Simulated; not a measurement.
This LiCd structure is the end of a relaxation. It comes from a database structure that was distorted and then relaxed.

Method: DFT PBE, scalar-relativistic, plane waves, PAW. Cutoff 420 eV, Γ-centred mesh, Gaussian smearing, no spin polarisation.

```
Li Cd
1.0
     0.00000    3.36564    3.36564
     3.36564    0.00000    3.36564
     3.36564    3.36564    0.00000
Li Cd
2 2
Direct
  0.50000 0.50000 0.50000
  0.75000 0.75000 0.75000
  0.00000 0.00000 0.00000
  0.25000 0.25000 0.25000
```

The zero of energy is the elements' standard structures at the same level; no fitted shifts are applied.

(1) What space group does it have?

(2) How far does it lie from the elements in energy?

(3) Is it a metal?

Answers

(1) Fd-3m (No. 227), the NaTl (B32) type. Conventional cell: a = 6.731 Å. Li has 4 Li at 2.91 Å, 4 Cd at 2.91 Å and 6 Cd at 3.37 Å; Cd is surrounded by 4 Li at 2.91 Å, 4 Cd at 2.91 Å and 6 Li at 3.37 Å.

(2) −0.26 eV/atom. Whether it is stable depends on the other phases of the system, which aren't compared here.

(3) Yes, bands cross the Fermi level on the 12×12×12 mesh.

The last run used a 12×12×12 mesh for its 4-atom cell and Gaussian smearing of 0.10 eV. A structure relaxed within its symmetry needn't be a true minimum.

Wall-clock times with 4 atoms in the input, where recorded: PBE single point, 5.3 s; PBE cell relaxation (2 runs), 16 to 35 s each. They ran on one thread of Intel Xeon at 2.7 GHz. The times give a sense of scale, and aren't a controlled comparison. The hosts were shared, and the program was a development build.
